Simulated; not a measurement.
**All-electron single point on Y3Rh**

Structure: Y₃Rh in a generated model structure, strained or displaced out of its symmetry, 4 atoms, 25.12 Å³ an atom.

```
Rh Y
1.0
     4.68660   -0.07272    0.05609
    -0.07272    4.66548   -0.00950
     0.05609   -0.00950    4.59663
Rh Y
1 3
Direct
  0.95028 0.95112 0.72769
  0.89743 0.57033 0.11435
  0.44092 0.09414 0.18721
  0.44475 0.56773 0.64689
```

DFT with all electrons, full-potential LAPW; PBE, scalar-relativistic, point nuclei, basis target 0.025 meV an atom. Sampling: 2×2×2 (shift 0.5, 0.5, 0.5) k-points, Fermi–Dirac smearing of 0.15 eV. No spin polarisation. The k mesh is very coarse, so the numbers hold for this mesh alone. Atoms are numbered as listed.

**Question.** What forces and stress does this run give?

**Answer.** 
Forces in eV/Å:
```
Rh1 -0.254  1.037 -0.564
Y2   1.668  0.181  0.262
Y3  -0.667 -1.802 -0.288
Y4  -0.747  0.584  0.590
```

Stress tensor (GPa, compression positive), pressure 2.72 GPa:
```
 2.19  0.76 -0.19
 0.76  2.97 -0.47
-0.19 -0.47  2.98
```

Time and hardware: the PBE single point behind this (4 atoms in its input) took 59 s of wall time on one thread (processor not recorded). Command: `dft run in.yaml --backend cpu --pin off --plain --threads 1 --events-out e.ndjson --runs-dir o`. The host was shared, so the time is rough. The program was a development build.
